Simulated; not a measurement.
AlAs (wurtzite, P6_3mc) at seven volumes, LDA in a plane-wave PAW code, shape and atoms relaxed at each. One row is withheld.

| V (Å³/atom) | P (GPa) | gap on the k-mesh (eV) |
|---|---|---|
| 20.284 | 8.69 | 1.58 |
| 20.953 | 5.33 | 1.61 |
| 21.622 | ? | ? |
| 22.290 | 0.00 | 1.63 |
| 22.959 | -2.10 | 1.61 |
| 23.628 | -3.88 | 1.55 |
| 24.296 | -5.41 | 1.33 |

Q: Fit the shown pressures and predict the withheld one.

A: P = (3/2)B₀(x^(7/2) − x^(5/2))[1 + (3/4)(B′ − 4)(x − 1)] with x = (V₀/V)^(2/3). Least squares on the six rows gives V₀ = 22.290 Å³/atom, B₀ = 75.4 GPa, B′ = 4.25. At V = 21.622, x = 1.0205 and P = 2.45 GPa. The run itself gave 2.45 GPa.

Q: Do the same for the gap.

A: A parabola in y = ln(V/V₀) gives E_g = 1.65 + (-1.3)y + (-24)y² eV; at y = -0.0304 that is 1.67 eV. The run gave 1.63 eV. A parabola is a poor form here: the gap is nearly flat up to 22.959 Å³/atom and then drops ever more steeply, as it can when another band edge takes over, so the fit overshoots in between.

The workflow started from a Materials Project entry (that database holds measured and hypothetical structures alike); the Crystallography Open Database copy checked does not list it. It is not the phase usual at ambient conditions (space group No. 216). The cell was relaxed with LDA under the symmetry of its start; of distortions, only those at the zone centre were tested. Scalar-relativistic: spin–orbit coupling is off unless named, which matters more the heavier the elements.

Potentials: the later of the program's two PAW sets.
